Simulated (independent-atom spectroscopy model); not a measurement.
Simulated ion backscattering from a thin film (Rutherford cross sections with L'Ecuyer screening, mean atomic weights, no energy loss or resonances); ideal resolution, and atoms about as light as the ion give no peak. Conditions: 2 MeV ⁴He ions, scattering angle 150°.

Q: Every element of the compound shows at least one peak. Which elements are present, and in what ratio?

| energy (keV) | relative intensity |
| --- | --- |
| 1550 | 25.5 |
| 1628 | 100.0 |
| 1690 | 99.0 |

In this model the signal per atom, relative to the largest, is 0.514 for the peak at 1550, 0.673 for the peak at 1628, 1.00 for the peak at 1690.

A: Y₂NiGe₃. Assignments: 1550 Ni, 1628 Ge, 1690 Y. Intensity over signal per atom gives Ni 25.5/0.514 ≈ 50, Ge 100.0/0.673 ≈ 150, Y 99.0/1.00 ≈ 99, in the ratio 1 : 3 : 2.
